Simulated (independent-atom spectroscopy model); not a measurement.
Simulated: specular X-ray reflectivity by Parratt recursion with Névot-Croce roughness and Henke factors; no beam divergence or background; θ is the grazing angle of incidence, not 2θ. Photon energy 8047.8 eV (λ = 1.5406 Å).

**Question.** A film of HfN lies on MgO (density 3.58 g/cm³, roughness 0.53 nm). What thickness, density and surface roughness give this curve?

| θ (°) | log₁₀ R |
| --- | --- |
| 0.1 | -0.01 |
| 0.15 | -0.02 |
| 0.2 | -0.03 |
| 0.25 | -0.04 |
| 0.3 | -0.06 |
| 0.35 | -0.08 |
| 0.4 | -0.11 |
| 0.45 | -0.21 |
| 0.5 | -0.56 |
| 0.55 | -1.58 |
| 0.6 | -1.18 |
| 0.65 | -1.26 |
| 0.7 | -1.81 |
| 0.75 | -2.69 |
| 0.8 | -2.07 |
| 0.85 | -1.93 |
| 0.9 | -2.14 |
| 0.95 | -2.77 |
| 1 | -3.50 |
| 1.05 | -2.76 |
| 1.1 | -2.59 |
| 1.15 | -2.74 |
| 1.2 | -3.24 |
| 1.25 | -4.42 |
| 1.3 | -3.56 |
| 1.35 | -3.22 |
| 1.4 | -3.25 |
| 1.45 | -3.58 |
| 1.5 | -4.46 |
| 1.55 | -4.65 |
| 1.6 | -3.92 |
| 1.65 | -3.78 |
| 1.7 | -3.94 |
| 1.75 | -4.45 |
| 1.8 | -6.35 |
| 1.85 | -4.82 |
| 1.9 | -4.41 |
| 1.95 | -4.40 |
| 2 | -4.67 |
| 2.05 | -5.40 |
| 2.1 | -6.38 |
| 2.15 | -5.20 |
| 2.2 | -4.97 |
| 2.25 | -5.05 |
| 2.3 | -5.43 |
| 2.35 | -6.42 |
| 2.4 | -6.30 |
| 2.45 | -5.68 |
| 2.5 | -5.57 |
| 2.55 | -5.74 |
| 2.6 | -6.22 |
| 2.65 | -7.20 |
| 2.7 | -6.61 |
| 2.75 | -6.24 |
| 2.8 | -6.22 |
| 2.85 | -6.46 |
| 2.9 | -7.00 |
| 2.95 | -7.55 |
| 3 | -7.06 |
| 3.05 | -6.85 |

**Answer.** The curve was made with thickness 15.2 nm, density 13.62 g/cm³ and roughness 0.64 nm. In a fit the fringe spacing fixes the thickness, the fringe contrast, and the critical angle where the film's is the higher one, the density, and the decay at high angle the roughness. Three successive clear minima on this grid, from 2.35° to 2.95°, give λ/(2Δsin θ) ≈ 15 nm without a refraction correction.
